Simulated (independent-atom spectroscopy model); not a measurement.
X-ray reflectivity of WSe₂ / WO₃ / Fe / CoSi₂ / Si

Simulated: specular X-ray reflectivity by Parratt recursion with Névot-Croce roughness and Henke factors; no beam divergence or background; θ is the grazing angle of incidence, not 2θ. Photon energy 8047.8 eV; layers from the top.

```
layer  density (g/cm³)  thickness (nm)  roughness of its top (nm)
 WSe₂             8.61            9.36                       0.62
  WO₃             6.63            12.4                       0.67
   Fe             7.29            1.78                       0.59
CoSi₂             4.86            7.93                       0.59
   Si             2.33       substrate                       0.41
```

| θ (°) | log₁₀ R |
| --- | --- |
| 0.08 | -0.01 |
| 0.11 | -0.02 |
| 0.14 | -0.02 |
| 0.17 | -0.03 |
| 0.2 | -0.03 |
| 0.23 | -0.04 |
| 0.26 | -0.05 |
| 0.29 | -0.07 |
| 0.32 | -0.10 |
| 0.35 | -0.22 |
| 0.38 | -0.47 |
| 0.41 | -0.56 |
| 0.44 | -0.79 |
| 0.47 | -1.02 |
| 0.5 | -1.32 |
| 0.53 | -1.84 |
| 0.56 | -1.80 |
| 0.59 | -1.69 |
| 0.62 | -2.01 |
| 0.65 | -3.08 |
| 0.68 | -2.26 |
| 0.71 | -1.91 |
| 0.74 | -1.98 |
| 0.77 | -2.34 |
| 0.8 | -2.78 |
| 0.83 | -2.65 |
| 0.86 | -2.56 |
| 0.89 | -2.68 |
| 0.92 | -2.83 |
| 0.95 | -2.91 |
| 0.98 | -3.16 |
| 1.01 | -3.95 |
| 1.04 | -3.66 |
| 1.07 | -3.05 |
| 1.1 | -2.93 |
| 1.13 | -3.15 |
| 1.16 | -3.92 |
| 1.19 | -4.02 |
| 1.22 | -3.34 |
| 1.25 | -3.20 |
| 1.28 | -3.36 |
| 1.31 | -3.79 |
| 1.34 | -4.23 |
| 1.37 | -4.16 |
| 1.4 | -4.22 |
| 1.43 | -4.42 |
| 1.46 | -4.23 |
| 1.49 | -4.05 |
| 1.52 | -4.18 |
| 1.55 | -4.88 |
| 1.58 | -5.07 |
| 1.61 | -4.20 |
| 1.64 | -3.98 |
| 1.67 | -4.10 |
| 1.7 | -4.59 |
| 1.73 | -5.80 |
| 1.76 | -4.81 |
| 1.79 | -4.53 |
| 1.82 | -4.68 |
| 1.85 | -5.22 |

The reflectivity stays below one half from 0.38° on. Away from its ends the grid shows 9 minima deeper than 0.02 in log₁₀ R, and log₁₀ R is -5.2 at 1.85°.
